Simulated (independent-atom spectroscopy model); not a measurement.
# Be₁₅Nb₆Cu₈: X-ray fluorescence

Material: Be₁₅Nb₆Cu₈, density 6.309 g/cm³ (from a DFT-relaxed cell). Calculated with the Sherman equation for a thick sample under monochromatic light: primary fluorescence only, ideal detector. Only a fixed set of main lines is modelled (Kα, Kβ; from Sc Lℓ, Lη, Lα, Lβ1-4,6,15, Lγ1-3; from Gd Mα and Mβ, which are rough), and Siegbahn partners within 80 eV are merged at their weighted mean. Lines under 1 keV or 0.3 % are left out.

Conditions: 40 keV photons, incidence 45°, take-off 45° from the surface.

| energy (keV) | assignment | relative intensity | depth (μm) |
| --- | --- | --- | --- |
| 8.041 | Cu Kα1,2 | 14.7 | 12 |
| 8.905 | Cu Kβ1,3 | 2.5 | 15 |
| 16.521 | Nb Kα2 | 51.7 | 27 |
| 16.615 | Nb Kα1 | 100.0 | 27 |
| 18.617 | Nb Kβ1,3 | 32.2 | 35 |
| 18.952 | Nb Kβ2 | 4.9 | 36 |

The depth is the 1/e sampling depth of each line in this geometry.

No peak is listed for Be: its lines are not excited, lie outside the range or fall under the cut.
